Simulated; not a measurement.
TiAl2:
```yaml
crystal:
  lattice:
    - [-1.96758, 1.96758, 12.05463]
    - [1.96758, -1.96758, 12.05463]
    - [1.96758, 1.96758, -12.05463]
  atoms:
    - { symbol: Ti, position: [0.67203, 0.17203, 0.50000] }
    - { symbol: Ti, position: [0.92203, 0.92203, 0.00000] }
    - { symbol: Ti, position: [0.07797, 0.07797, 0.00000] }
    - { symbol: Ti, position: [0.82797, 0.32797, 0.50000] }
    - { symbol: Al, position: [0.41353, 0.41353, 0.00000] }
    - { symbol: Al, position: [0.16353, 0.66353, 0.50000] }
    - { symbol: Al, position: [0.33647, 0.83647, 0.50000] }
    - { symbol: Al, position: [0.58647, 0.58647, 0.00000] }
    - { symbol: Al, position: [0.25011, 0.25011, 0.00000] }
    - { symbol: Al, position: [0.00011, 0.50011, 0.50000] }
    - { symbol: Al, position: [0.49989, 0.99989, 0.50000] }
    - { symbol: Al, position: [0.74989, 0.74989, 0.00000] }
```

Relaxed with PBEsol. Special points in fractions of this cell's reciprocal vectors: Γ (0.000, 0.000, 0.000); X (0.000, 0.000, 0.500); P (0.250, 0.250, 0.250); N (0.000, 0.500, 0.000); M (0.500, 0.500, -0.500); S (0.257, 0.743, -0.257); S0 (-0.257, 0.257, 0.257); R (-0.013, 0.013, 0.500); G (0.500, 0.500, -0.013).

**Question.** List the band energies nearest the Fermi level at these points for the unnamed program at the PBEsol level (PAW).

**Answer.** In eV from the Fermi level; about four levels below and three above (degenerate sets whole), none deeper than 8.9 eV; points with the same levels are listed once.

```csv
k,below,above
Γ,-0.69 -0.69 -0.68 -0.68 -0.55,0.17 0.31 0.63 0.63
X,-0.87 -0.87 -0.70 -0.70,1.20 1.20 1.26 1.26
P,-1.15 -1.15 -0.60 -0.60,1.20 1.20 1.25 1.25
N,-1.29 -0.80 -0.42 -0.38,0.52 0.69 1.03
M,-0.69 -0.69 -0.68 -0.68,0.23 0.23 0.80 0.80
S,-1.23 -0.76 -0.54 -0.26,0.46 0.69 1.01
R,-0.89 -0.89 -0.68 -0.68,1.19 1.19 1.25 1.25
```

Space group I4_1/amd. The workflow started from a Materials Project entry (that database holds measured and hypothetical structures alike); the Crystallography Open Database copy checked does not list it. COD files the formula under space group No. 65. With Ti and Al taken as one species the cell has the higher symmetry Fm-3m, so it may be an ordered model of a mixed-site phase. Whether it is the stable phase at ambient conditions was not checked. Symmetry was held in the PBEsol relaxation; whether a distortion lowers the energy is not shown. The run is not spin-polarised.

Potentials: the later of the program's two PAW sets.
